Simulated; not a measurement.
# Ca4Si3N under compression: one row to predict

It was reached by relaxing an invented guess, and it needn't be the stable form of this composition.

These are results of an electronic-structure code, DFT PBE, scalar-relativistic, plane waves, PAW, not measurements. Settings of the last relaxation (8-atom cell): 420 eV, 6×6×4 k points, Gaussian smearing of 0.10 eV, no spin polarisation.

```yaml
crystal:
  lattice:
    - [4.98469, 0.00000, 0.00000]
    - [0.00000, 4.98469, 0.00000]
    - [0.00000, 0.00000, 7.42091]
  atoms:
    - { symbol: Ca, position: [0.50000, 0.00000, 0.97323] }
    - { symbol: Ca, position: [0.50000, 0.00000, 0.45350] }
    - { symbol: Ca, position: [0.00000, 0.50000, 0.97323] }
    - { symbol: Ca, position: [0.00000, 0.50000, 0.45350] }
    - { symbol: Si, position: [0.50000, 0.50000, 0.72014] }
    - { symbol: Si, position: [0.00000, 0.00000, 0.19609] }
    - { symbol: Si, position: [0.00000, 0.00000, 0.73728] }
    - { symbol: N, position: [0.50000, 0.50000, 0.49303] }
```

The cell was set to several volumes, with shape and atoms relaxed at each where symmetry leaves them free. Pressure is positive in compression, and energies count from the lowest row. No row has a gap on its mesh.

```csv
row,V (Å³/atom),P (GPa),ΔE (meV/atom)
1,20.283,7.60,58.9
2,20.974,?,?
3,21.666,3.24,13.2
4,22.357,1.50,3.1
5,23.049,0.00,0.0
6,23.740,-1.28,2.9
7,24.431,-2.39,10.9
8,25.353,-3.61,28.3
```

Problem. Find B = −V·ΔP/ΔV from rows 4 and 6 and from rows 1 and 3, and from the two its slope B′ and its value B0 at zero pressure.

Solution. Rows 4 and 6 give −(22.357 + 23.740)/2 × (-1.28 − (1.50))/(23.740 − 22.357) = 46.3 GPa at a mean pressure of 0.11 GPa. Rows 1 and 3 give −(20.283 + 21.666)/2 × (3.24 − (7.60))/(21.666 − 20.283) = 66.1 GPa at a mean pressure of 5.42 GPa. So B′ = (66.1 − 46.3)/(5.42 − (0.11)) = 3.73 and B0 = 46.3 − 3.73 × (0.11) = 45.9 GPa. A third-order Birch–Murnaghan fit to all the energies gives B0 = 46.1 GPa and B′ = 4.0.

Problem. Estimate the pressure and energy of row 2.

Solution. From row 5, V0 = 23.049 × (1 + (0.00)/45.9) = 23.049 Å³/atom. Murnaghan's form P = (B0/B′)·[(V0/V)^B′ − 1] gives (45.9/3.73) × [(23.049/20.974)^3.73 − 1] = 5.19 GPa; the computed pressure is 5.26 GPa, so the estimate is off by -0.07 GPa. The work of compression from row 3, with the mean of the two pressures, gives ΔE = 13.2 + (5.19 + 3.24)/2 × (21.666 − 20.974)/160.2 × 1000 = 31.4 meV/atom (1 eV/Å³ = 160.2 GPa); the computed value is 31.3 meV/atom.

All volumes keep the k mesh of the relaxed cell. A later test with randomly moved atoms came back to the same energy, though modes that don't fit the test's cell weren't probed.

Time and hardware: 9 of the runs behind this (inputs of 8 atoms; 1 unconverged or failed) lasted 85 s to 2 min of wall time each (median 1.8 min), on one thread of Intel Xeon Platinum 8259CL (Skylake/Cascade Lake). For example: PBE fixed-volume relaxation (7 runs), 85 s to 1.8 min each; PBE cell relaxation, 2 min. Launch command: `dft run input.yaml --threads 1 --pin off --max-ram 2560MiB --backend cpu --events-out ev --progress --plain --runs-dir out`. Each time covers all that its run computed. The hosts were shared, so the times are rough. The program was a development build.
